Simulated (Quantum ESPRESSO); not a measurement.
Kohn-Sham bands of SiO2 (I-42d)

```yaml
crystal:
  lattice:
    - [4.95458, 0.00000, 0.00000]
    - [0.00000, 4.95458, 0.00000]
    - [-2.47729, -2.47729, 3.65567]
  atoms:
    - { symbol: Si, position: [0.00000, 0.00000, 0.00000] }
    - { symbol: Si, position: [0.25000, 0.75000, 0.50000] }
    - { symbol: O, position: [0.22179, 0.37500, 0.25000] }
    - { symbol: O, position: [0.12500, 0.77821, 0.75000] }
    - { symbol: O, position: [0.02821, 0.87500, 0.25000] }
    - { symbol: O, position: [0.62500, 0.97179, 0.75000] }
```

Structure: Materials Project mp-546794, symmetrised, not relaxed again. Not found in the COD (Crystallography Open Database) copy used, which has the formula in other groups; not checked further. Level: PBE, no spin polarisation, no spin-orbit coupling; pw.x of Quantum ESPRESSO at 68 Ry with PseudoDojo potentials, 6×6×6 k-points, Wannier90. Density: 8×8×8 mesh, cold smearing 0.01 Ry.

Energies are relative to the valence-band maximum; weights are on the orthonormalised atomic waves of the pseudopotential files, averaged over the group. 32 electrons a cell are treated as valence.

| bands | from (eV) | to (eV) | filling | weight on atomic waves |
|---|---|---|---|---|
| 1–4 | -19.14 | -17.00 | filled | (withheld) |
| 5–8 | -9.21 | -4.84 | filled | (withheld) |
| 9–16 | -2.88 | 0.00 | filled | (withheld) |

Which atomic shells make up each group?


- 1–4, weight on atomic waves: O 2s 74 %, Si 3p 16 %, Si 3s 8 %
- 5–8, weight on atomic waves: O 2p 76 %, Si 3p 14 %, Si 3s 7 %
- 9–16, weight on atomic waves: O 2p 92 %, Si 3p 4 %

The Kohn-Sham gap over both meshes and the path is 5.96 eV.
